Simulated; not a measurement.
Sb (A7 type, space group R-3m)

```
CELL_PARAMETERS angstrom
      2.13432     1.23225     3.57233
     -2.13432     1.23225     3.57233
      0.00000    -2.46450     3.57233
ATOMIC_POSITIONS crystal
  Sb 0.23892 0.23892 0.23892
  Sb 0.76108 0.76108 0.76108
```

In this cell atom 2 (Sb, nearest neighbour Sb at 2.911 Å; its periodic images, 4.3 Å or more away, move with it) is moved by s along Cartesian x, unit vector (1.000, 0.000, 0.000); all other atoms and the cell stay fixed.

These are PBEsol-D3(BJ) (plane waves to 420 eV, PAW, scalar-relativistic) values and carry that method's errors. k mesh 11×11×11 (Γ-centred), Fermi-Dirac smearing 0.05 eV. Energies are smeared free energies. With partly filled bands, energies and forces of such displacements shift with the k mesh and the smearing. Sb was relaxed with its symmetry unable to fall. Spin-orbit coupling is left out, though Sb is heavy. The PAW data are the program's earlier set. The zero of ΔE is the undisplaced structure. The last digit holds for this mesh only.

```
s (Å)   ΔE (meV/cell)
------  -------------
-0.580          595.9
-0.464          317.7
-0.348       withheld
-0.232           48.7
-0.116            9.7
0.000             0.0
0.116             9.7
0.232            48.7
0.348        withheld
0.464           317.7
0.580           595.9
```

Question: Fit an even polynomial form (powers 2, 4, 6) to the given rows and predict ΔE at s = 0.348.

Answer: Least squares on the 9 given rows: ΔE = (668.5)·s² + (4586)·s⁴ + (-3886)·s⁶, in meV/cell with s in Å; root-mean-square residual 0.06 meV/cell. At 0.348 the fit gives 141.3 meV/cell; the calculation gives 142.4 meV/cell, so the interpolation is off by -1.1 (-0.8 %). The quadratic term alone would give 81.0 meV/cell.

(A displaced cell: forces are minus the slopes of the energy, force constants its curvatures, and phonons follow from these.)
